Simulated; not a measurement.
RaF₂ (CdI2-type structure)

Method: PBEsol, scalar-relativistic; no spin polarisation; PAW, 600 eV, Γ-centred 6×6×4 mesh, 0.05 eV Gaussian smearing; PAW files: the program's generated set soft_2.

```
CELL_PARAMETERS angstrom
4.29458 0.00000 0.00000
-2.14729 3.71922 0.00000
0.00000 0.00000 6.73948
ATOMIC_POSITIONS crystal
Ra 0.00000 0.00000 0.00000
F 0.33333 0.66667 0.14298
F 0.66667 0.33333 0.85702
```

This is a trial structure; measured cells of the compound in the Crystallography Open Database are in space group Fm-3m.

Cell and atoms are those of this level's equilibrium.

The cell has space group P-3m1 (read at 0.01 Å). In it the stress is -0.02, -0.02, 0.00, 0.00, 0.00, 0.00 GPa and the largest force component 0.000 eV/Å. Each change below starts from this cell, without further relaxation. Stress is in GPa, positive in compression, in the order xx, yy, zz, yz, xz, xy; energies are counted from the cell above.

Problem. What happens when atom 2 (F) is moved by 0.08 Å along z?

Solution. The energy changes by 7.8 meV per cell, and the force on it along the shift is -0.197 eV/Å (−F/u = 2.46 eV/Å²). Stress: -0.52, -0.52, -0.37, 0.00, 0.00, 0.00. The gap on the mesh goes from 5.34 eV to 5.40 eV.
```tsv
atom	Fx (eV/Å)	Fy	Fz
Ra1	0.000	0.000	0.155
F2	0.000	0.000	-0.197
F3	0.000	0.000	0.042
```
In a harmonic crystal the energy would rise by −½F·u = ½ × 2.46 × 0.08² eV = 7.9 meV, which matches.

Problem. What stress follows from an engineering strain of -2 % in yy, atoms carried along?

Solution. 0.66, 1.63, 0.28, 0.18, 0.00, 0.00 GPa; the energy changes by 10.5 meV per cell. The gap on the mesh goes from 5.34 eV to 5.35 eV.
```
atom  Fx (eV/Å)      Fy      Fz
 Ra1      0.000   0.000   0.000
  F2      0.000   0.062   0.096
  F3      0.000  -0.062  -0.096
```
The change of the stress over the strain gives a clamped-atom stiffness of about 83 GPa for this component, a secant value that lies under the elastic constant in tension and over it in compression, by several per cent for each per cent of strain.
In a harmonic crystal the energy would rise by V(½Cε² − σ₀ε), with σ₀ the stress of the unstrained cell, = 10.8 meV, which matches.

Kohn–Sham gaps of semilocal functionals lie under measured ones, often by a third or more. No spin–orbit coupling, a notable omission for heavy elements. The program warned that the potential is rough where the density is thin (voids or gaps), so long spacings are poorly fixed. The structure is built of weakly bound layers, and this functional has no dispersion term, so their spacing and all that hangs on it (volume, the soft elastic constants, low modes, dielectric constants) are poorly given.

Run times: 3 timed runs behind this (PBEsol single point; inputs of 3 atoms) took 6.4 to 15 s of wall time each, on 4 threads of Arm Neoverse N1. Launch command: `dft run input.yaml --threads 4 --pin off --max-ram 4096MiB --backend cpu --events-out ev --progress --plain --runs-dir out`. The hosts were shared, and the program was a development build.
